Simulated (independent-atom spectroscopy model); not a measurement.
**Ion backscattering of Sm₃Ge₆Pd₂₀**

Material: Sm₃Ge₆Pd₂₀, density 10.347 g/cm³ (from a DFT-relaxed cell). Simulated ion backscattering from a thin film (Rutherford cross sections with L'Ecuyer screening, mean atomic weights, no energy loss or resonances); ideal resolution, and atoms about as light as the ion give no peak.

Conditions: 2 MeV ⁴He ions, scattering angle 170°.

| energy (keV) | assignment | relative intensity | kinematic factor | cross section (b/sr) |
| --- | --- | --- | --- | --- |
| 1607 | Ge | 14.5 | 0.8033 | 1.33 |
| 1722 | Pd | 100.0 | 0.8612 | 2.75 |
| 1799 | Sm | 27.2 | 0.8997 | 4.99 |

Problem. How do the shares of the listed intensity compare with the atomic fractions?

Solution. Pd: 70.6 % of the intensity, 69.0 % of the atoms; Sm: 19.2 % of the intensity, 10.3 % of the atoms; Ge: 10.2 % of the intensity, 20.7 % of the atoms. The Rutherford cross section grows roughly as Z².
